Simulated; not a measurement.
NbP (NbAs type, space group I4_1md)

```
CELL_PARAMETERS angstrom
     -1.67354     1.67354     5.71338
      1.67354    -1.67354     5.71338
      1.67354     1.67354    -5.71338
ATOMIC_POSITIONS crystal
  Nb 0.99928 0.99928 0.00000
  Nb 0.74928 0.24928 0.50000
  P  0.41672 0.41672 0.00000
  P  0.16672 0.66672 0.50000
```

The relaxed cell is deformed in two ways at once: its volume V is scaled, and at that volume it is stretched along z (the c axis of the conventional cell) so that c/a changes. Fractional atomic positions are held.

All values below come from PBE (plane waves to 420 eV, PAW, scalar-relativistic). k mesh 19×19×19 (Γ-centred), Fermi-Dirac smearing 0.05 eV. Stress and pressure are positive under compression. As the atoms are clamped, bonds stretch with the cell, which overstates energies and stresses. With partly filled bands, the response to shear is sensitive to the k mesh, so small differences along c/a are uncertain. At this level the bands of NbP touch or barely overlap. NbP is run without spin polarisation. NbP was placed on the NbAs prototype, the structure that it is known to take. NbP was relaxed with its symmetry unable to fall.

At one point of the scan the stress tensor (GPa) is:

```
   12.8      0.0      0.0
    0.0     12.8      0.0
    0.0      0.0      2.9
```

Question: Which point is it?
A) V/V₀ = 1.000, (c/a)/(c/a)₀ = 1.040
B) V/V₀ = 1.020, (c/a)/(c/a)₀ = 1.080
C) V/V₀ = 0.960, (c/a)/(c/a)₀ = 1.040
D) V/V₀ = 0.980, (c/a)/(c/a)₀ = 1.040

Answer: C, V/V₀ = 0.960, (c/a)/(c/a)₀ = 1.040

(A scan under strain: stresses follow from slopes of the energy per volume, elastic moduli from its curvatures.)
